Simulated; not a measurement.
Data:

ZrSiO4:
```
CELL_PARAMETERS angstrom
     -3.31165     3.31165     2.99448
      3.31165    -3.31165     2.99448
      3.31165     3.31165    -2.99448
ATOMIC_POSITIONS crystal
  Zr 0.00000 0.00000 0.00000
  Zr 0.75000 0.25000 0.50000
  Si 0.50000 0.50000 0.00000
  Si 0.25000 0.75000 0.50000
  O  0.13684 0.32088 0.81596
  O  0.07088 0.75492 0.68404
  O  0.50492 0.32088 0.18404
  O  0.07088 0.38684 0.31596
  O  0.61316 0.92912 0.68404
  O  0.67912 0.86316 0.18404
  O  0.24508 0.92912 0.31596
  O  0.67912 0.49508 0.81596
```

This is the r²SCAN-relaxed structure. x, y and z are the axes in which the lattice vectors are written.

Problem. All from r²SCAN (plane waves, PAW), unless another level is named. Give the band gap.

Solution. 5.24 eV (indirect).

Problem. Next, the formation energy from the elements (no fitted shifts)?

Solution. -3.39 eV/atom.

Problem. Predict the smallest direct gap on the standard path.

Solution. 5.46 eV.

Problem. And the valence-band maximum?

Solution. on the Γ–Z line, 11 % of the way from Γ.

Problem. Give the conduction-band minimum.

Solution. off the standard path, at k = (0.177, 0.344, 0.240).

Space group I4_1/amd. The cell was relaxed with r²SCAN under the symmetry of its start. No spin polarisation was allowed. The references are the lowest solids computed at this level, not always the standard phases (solids in place of the gases). Scalar-relativistic: spin–orbit coupling is off unless named, which matters more the heavier the elements.

Potentials: the earlier of the program's two PAW sets.
